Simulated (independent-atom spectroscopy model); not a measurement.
# X-ray reflectivity of WSe₂ / Si

Simulated: specular X-ray reflectivity by Parratt recursion with Névot-Croce roughness and Henke factors; no beam divergence or background; θ is the grazing angle of incidence, not 2θ. Photon energy 8047.8 eV; layers from the top.

```tsv
layer	density (g/cm³)	thickness (nm)	roughness of its top (nm)
WSe₂	8.56	4.25	0.67
Si	2.33	substrate	0.16
```

(θ (°), log₁₀ R): (0.100, -0.02), (0.150, -0.03), (0.200, -0.05), (0.250, -0.27), (0.300, -0.46), (0.350, -0.63), (0.400, -0.79), (0.450, -0.95), (0.500, -1.11), (0.550, -1.27), (0.600, -1.44), (0.650, -1.62), (0.700, -1.81), (0.750, -2.01), (0.800, -2.24), (0.850, -2.48), (0.900, -2.76), (0.950, -3.10), (1.000, -3.53), (1.050, -4.18), (1.100, -5.66), (1.150, -4.61), (1.200, -4.08), (1.250, -3.83), (1.300, -3.69), (1.350, -3.62), (1.400, -3.60), (1.450, -3.60), (1.500, -3.63), (1.550, -3.68), (1.600, -3.75), (1.650, -3.83), (1.700, -3.94), (1.750, -4.05), (1.800, -4.18), (1.850, -4.33), (1.900, -4.47), (1.950, -4.61), (2.000, -4.74), (2.050, -4.83), (2.100, -4.88), (2.150, -4.90), (2.200, -4.89), (2.250, -4.88), (2.300, -4.87), (2.350, -4.87), (2.400, -4.88), (2.450, -4.90), (2.500, -4.92), (2.550, -4.96)

The reflectivity stays below one half from 0.3° on. Away from its ends the grid shows 2 minima deeper than 0.02 in log₁₀ R, and log₁₀ R is -5.0 at 2.55°.
